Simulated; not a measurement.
According to DFT-PBE with PAW potentials, LaGa2 in the hexagonal phase (P6/mmm; La on 1a, Ga on 2d) relaxes to a = 4.332 Å, c = 4.460 Å. Against the elements it lies at -0.70 eV/atom, with no fitted shifts.

Electronic character: metallic (no gap).

An equation-of-state fit gives a bulk modulus of 64.8 GPa.

The measured cell (COD 8101139; 293 K, pressure taken as ambient) has 23.72 Å³ per atom; the computed volume differs by 1.9 %, which includes thermal expansion and zero-point motion.

The workflow started from an entry of the Crystallography Open Database (COD, 293 K). Whether it is the stable phase at ambient conditions was not checked. The PBE relaxation kept the symmetry of its start; its stability against distortions is not shown here. Axis ratios of metals converge slowly with the k-mesh, so a and c are less sure than the volume. The references are the lowest solids computed at this level, not always the standard phases. Spin–orbit coupling is left out wherever it is not named.

Potentials: the later of the program's two PAW sets.
